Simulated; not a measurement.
AgAt (space group F-43m, from a cell of AgI): a workflow

Computed with an electronic-structure code (plane waves, PAW, 600 eV cutoff): PBEsol, scalar-relativistic, no spin polarisation, 8×8×8 k-mesh, Gaussian smearing of 0.05 eV; PAW files: the program's generated set soft_2.

The start was a prototype's sites filled with these elements, not a measured cell.

Starting cell:

```
Ag At
1.0
     0.00000    3.58529    3.58529
     3.58529    0.00000    3.58529
     3.58529    3.58529    0.00000
Ag At
1 1
Direct
  0.00000 0.00000 0.00000
  0.75000 0.75000 0.75000
```

The first steps of the search for zero pressure:

```
run   level  k-mesh        kind  V (Å³/atom)  P (GPa)  gap on the mesh (eV)
  1  PBEsol   4×4×4  fixed cell        46.09     -3.8                  0.55
```

Task: At which volume does PBEsol reach zero pressure?

Result: 36.56 Å³/atom, about 20.7 % under the start.

The steps that followed:

```
run   level  k-mesh        kind  V (Å³/atom)  P (GPa)  E − E(final) (meV/atom)  gap on the mesh (eV)
  2  PBEsol   4×4×4  fixed cell        44.91     -3.6                        –                  0.52
  3  PBEsol   4×4×4  fixed cell        42.66     -3.1                        –                  0.46
  4  PBEsol   4×4×4  fixed cell        40.53     -2.3                        –                  0.40
  5  PBEsol   4×4×4  fixed cell        38.50     -1.2                        –                  0.34
  6  PBEsol   4×4×4  fixed cell        36.77      0.1                        –                  0.29
  7  PBEsol   8×8×8  fixed cell        36.77     -0.2                      0.1                  0.30
  8  PBEsol   8×8×8  fixed cell        36.62     -0.1                      0.0                  0.29
  9  PBEsol   8×8×8  fixed cell        36.56      0.0                      0.0                  0.29
```

Cell and atoms are those of this level's equilibrium.

The final structure (symmetry read at 0.01 Å). Symmetry: F-43m, No. 216, cubic system. Conventional cell: a = 6.638 Å, b = 6.638 Å, c = 6.638 Å, α = 90.00°, β = 90.00°, γ = 90.00°. Ag (site symmetry -43m) has 4 At at 2.87 Å as nearest neighbours. At (site symmetry -43m) has 4 Ag at 2.87 Å as nearest neighbours. (Neighbours are counted to 15 % beyond the shortest distance.)

```tsv
atom	site	symmetry	x	y	z
Ag	4a	-43m	0.0000	0.0000	0.0000
At	4c	-43m	0.2500	0.2500	0.2500
```

- At the final geometry the gap, band path included, is 0.29 eV.
- The equation of state gives B0 = 32 GPa and B0′ = 5.4.
- The elastic tensor is positive definite (smallest eigenvalue 5.9 GPa).
- Against the elements' standard states, run alike and uncorrected, the formation energy is -0.05 eV/atom.
- The runs in the table took roughly 0.8 core-minutes.

**Reading the result.**

Formal charges Ag⁺, At⁻ balance and leave closed shells on every ion, so a band insulator is expected, and the gap is 0.29 eV.

Spin–orbit coupling, which matters for such heavy elements, is left out. The cutoff lies a little under the one recommended for one of the datasets. Spin–orbit coupling shifts the heavy anion's p levels by more than this gap and may close it.
